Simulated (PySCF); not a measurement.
A molecule has these computed properties:

| Quantity | Result |
|---|---|
| dipole moment (PBE0/def2-TZVP, PySCF; gas phase, geometry PBE-D3(BJ)/def2-SVP) | 1.83 D |
| mean static polarisability (PBE/def2-TZVP, PySCF; gas phase, geometry PBE-D3(BJ)/def2-SVP) | 65.0 bohr³ |
| highest occupied level (PBE/def2-TZVP, PySCF; gas phase, geometry PBE-D3(BJ)/def2-SVP) | -5.28 eV |
| orbital gap (PBE0/def2-TZVP, PySCF; gas phase, geometry PBE-D3(BJ)/def2-SVP) | 5.64 eV |
| mean static polarisability (PBE0/def2-TZVP, PySCF; gas phase, geometry PBE-D3(BJ)/def2-SVP) | 63.4 bohr³ |
| highest occupied level (PBE0/def2-TZVP, PySCF; gas phase, geometry PBE-D3(BJ)/def2-SVP) | -6.50 eV |
| orbital gap (PBE/def2-TZVP, PySCF; gas phase, geometry PBE-D3(BJ)/def2-SVP) | 3.43 eV |
| dipole moment (PBE/def2-TZVP, PySCF; gas phase, geometry PBE-D3(BJ)/def2-SVP) | 1.73 D |

Problem. Which substance is it?
A. C6H6O (SMILES C1=C[C@H]2C=C[C@@H]1O2)
B. C4H3F3O (SMILES FC1=CCC(F)(F)O1)
C. CH3GaI2 (SMILES [CH3][Ga]([I])[I])
D. C4H8Ge (SMILES C=[CH][GeH2][CH]=C)

Solution. A, C6H6O (SMILES C1=C[C@H]2C=C[C@@H]1O2). The others differ: C4H3F3O (SMILES FC1=CCC(F)(F)O1) has orbital gap 5.42 eV (PBE/def2-TZVP, PySCF; gas phase, geometry PBE0-D3(BJ)/def2-SVP) and dipole moment 2.33 D (PBE/def2-TZVP, PySCF; gas phase, geometry PBE0-D3(BJ)/def2-SVP); C4H8Ge (SMILES C=[CH][GeH2][CH]=C) has orbital gap 5.08 eV (PBE/def2-TZVP, PySCF; gas phase, geometry r2SCAN-D4/def2-SVP) and highest occupied level -6.61 eV (PBE/def2-TZVP, PySCF; gas phase, geometry r2SCAN-D4/def2-SVP); CH3GaI2 (SMILES [CH3][Ga]([I])[I]) has mean static polarisability 112 bohr³ (PBE/def2-TZVP, PySCF; gas phase, geometry PBE0-D3(BJ)/def2-SVP) and mean static polarisability 108 bohr³ (PBE0/def2-TZVP, PySCF; gas phase, geometry PBE0-D3(BJ)/def2-SVP).
